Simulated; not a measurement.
How the vibrations of Cu3Pd change with volume

Theory: DFT PBEsol, scalar-relativistic, plane waves, PAW. Plane waves to 420 eV; Γ-centred k mesh 12×12×12; Fermi-Dirac smearing of 0.15 eV. No spin polarisation. Phonons by linear response, acoustic sum rule imposed.

The cell, relaxed at this level:
```
Cu Pd
1.0
     3.65500    0.00000    0.00000
     0.00000    3.65500    0.00000
     0.00000    0.00000    3.65485
Cu Pd
3 1
Direct
  0.00000 0.50000 0.50000
  0.50000 0.00000 0.50000
  0.50000 0.50000 0.00000
  0.00000 0.00000 0.00000
```

In a metal, frequencies depend on the k mesh and the smearing, soft modes most.

Cells at 0.98 and 1.02 times the equilibrium volume were relaxed in shape and atoms as far as symmetry leaves them free; γ = −d ln ν / d ln V, modes matched by rank.

Task: Give the optical frequencies at Γ (cm⁻¹) at the three volumes and the mode Grüneisen parameters.

Result:
```tsv
0.98 V	V	1.02 V	γ	degeneracy
159	152	146	2.00	3
192	184	176	2.15	3
262	250	238	2.35	3
```

Task: What pressures hold the two strained cells, and what bulk modulus follows?

Result: 3.77 GPa at 0.98 V and -3.33 GPa at 1.02 V, so B = −dP/d ln V ≈ 177 GPa.

Wall times, where recorded: PBEsol fixed-volume relaxation (2 runs, 4 atoms), 52 to 55 s each; PBEsol cell relaxation (4 atoms), 91 s; PBEsol phonon run (3 runs), 12 to 20 min each. They ran on one thread of Arm Neoverse V1 or Arm Neoverse V2. The times give a sense of scale, and aren't a controlled comparison. The hosts were shared with other jobs. The program was a development build.
